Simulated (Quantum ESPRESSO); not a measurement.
```
CELL_PARAMETERS angstrom
      2.91224     1.68139     4.78118
     -2.91224     1.68139     4.78118
      0.00000    -3.36277     4.78118
ATOMIC_POSITIONS crystal
  Ca 0.50000 0.50000 0.50000
  Ti 0.00000 0.00000 0.00000
  F  0.77066 0.77066 0.22410
  F  0.22934 0.22934 0.77590
  F  0.22410 0.77066 0.77066
  F  0.77590 0.22934 0.22934
  F  0.77066 0.22410 0.77066
  F  0.22934 0.77590 0.22934
```
The cell was made here from a computed Materials Project entry: F3 and its equivalents moved by 0.04 Å along (0.00, 0.13, -0.99), space group kept. The parent is CaTiF6 in R-3m; whether this form has been observed was not checked. Stability against distortions was not tested. The run has no spin polarisation.

A lattice sum over point charges, one formal value an element (Ca +2, Ti +4, F -1), with no Sternheimer factor, costs far less than a self-consistent run. Taken along the main axis of each site's self-consistent tensor, it gives:

```
site                        V along that axis, point charges (a.u.)
--------------------------  ---------------------------------------
Ca (atom 1)                                                   0.003
Ti (atom 2)                                                  -0.007
F (atoms 3, 4, 5, 6, 7, 8)                                    0.197
```

Problem. How do the values of a PBE PAW density (pw.x of a modified build of Quantum ESPRESSO, JTH datasets) with the all-electron reconstruction of Petrilli and co-workers compare?

Solution. 
```tsv
site	Vzz, PAW (a.u.)	PAW over point charges
Ca	0.033	–
Ti	-0.115	16
F	0.667	3.4
```
  Cores are frozen. Against all-electron runs on small test molecules, this scheme's |Vzz| missed by −6 to +4 % (−29 % in KF) on F. Ca, Ti had no test against all-electron runs.
